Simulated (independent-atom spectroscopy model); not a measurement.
**Microprobe k-ratios of ReSe₂**

Material: ReSe₂, density 9.209 g/cm³ (from a cell in the Crystallography Open Database). Simulated microprobe data: single-scattering Monte Carlo (8000 tracks, Dirac elastic cross sections, Joy-Luo stopping), k-ratios against notional pure-element standards, absorption on the way out, no fluorescence or Coster-Kronig feeding. H to Be give no line.

Beam 15 keV at normal incidence, take-off angle 52.5°.

```csv
line,mass share (%),k-ratio,k / mass fraction,escaping fraction,mean depth (nm)
Re Mα,54.1,0.401,0.74,0.62,200
Se Lα,45.9,0.436,0.95,0.71,200
```

Run: 0.60 s of CPU time on 1 thread of Intel(R) Xeon(R) Processor @ 2.60GHz (shared host), peak memory 0.87 GiB. The time includes the standards where they had not yet been cached.
